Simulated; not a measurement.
Property card for two-dimensional GaInTe3

GaInTe$_{3}$:
```xyz
5
Lattice="4.2312 0.0000 0.0000 -2.1156 3.6643 0.0000 0.0000 0.0000 40.0000" Properties=species:S:1:pos:R:3 pbc="T T F"
Te     2.1156     1.2214    16.4744
Ga     0.0000     0.0000    17.6556
Te     0.0000     0.0000    20.1970
In     0.0000     2.4429    22.0246
Te     2.1156     1.2214    23.5256
```
The layer is periodic in x and y and isolated along z.

Method: plane-wave PAW r²SCAN+D4. Lattice and atoms are relaxed at this level; other levels are named.

Structure:

- In-plane lattice = a = 4.231 Å
- Distance between the outermost nuclei = 7.05 Å

Electronic structure:

- Band gap: 0.52 eV (indirect)
- Valence-band maximum: on the Γ–M line, 26 % of the way from Γ
- Conduction-band minimum: at Γ
- Ionisation potential (Kohn–Sham): 5.61 from the upper, 4.60 eV from the lower vacuum level
- Electron affinity (Kohn–Sham): 5.09 from the upper, 4.08 eV from the lower vacuum level
- Electron effective mass, in the valley at Γ: 0.13 mₑ
- Hole effective mass, in the valley on the Γ–M line, 26 % of the way from Γ: 0.20 along x, 1.4 along y (mₑ)
- Electron effective mass with spin–orbit coupling, in the valley on the Γ–M line, 2 % of the way from Γ: 0.18 along x, 0.47 along y (mₑ; the Γ–M line of this valley is oblique to x and y, so these are not its principal masses)
- Hole effective mass with spin–orbit coupling, in the valley at Γ: 0.28 mₑ
- Step of the vacuum level across the layer: 1.01 eV
- Gap with spin–orbit coupling: 0.36 eV
- HSE06 gap on the r²SCAN+D4 cell: 0.82 eV

Charges:

Bader charges: Te -0.60 to -0.48, Ga +0.69, In +0.93 e

Space group P3m1 (polar In2Se3 (zinc-blende-like, planes Te-Ga-Te-In-Te)-type). The layer was typed in or built on a layer type; whether it exists free-standing was not checked. Symmetry was held in the r²SCAN+D4 relaxation; its stability against distortions is not shown here. Spin–orbit coupling is left out wherever it is not named.

Potentials: the later of the program's two PAW sets.
